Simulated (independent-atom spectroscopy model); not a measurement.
Simulated ion backscattering from a thin film (Rutherford cross sections with L'Ecuyer screening, mean atomic weights, no energy loss or resonances); ideal resolution, and atoms about as light as the ion give no peak. Conditions: 1.5 MeV ⁴He ions, scattering angle 170°.

Question: Which composition gives this spectrum?

```
energy (keV)  relative intensity
        1008                44.0
        1176               100.0
```

In this model the signal per atom, relative to the largest, is 0.440 for the peak at 1008, 1.00 for the peak at 1176.

A. CaZn₅
B. CaZn
C. Ca₃Zn
D. Ca₅Zn₃

Answer: B. Assignments: 1008 Ca, 1176 Zn. Intensity over signal per atom gives Ca 44.0/0.440 ≈ 100, Zn 100.0/1.00 ≈ 100, in the ratio 1 : 1.
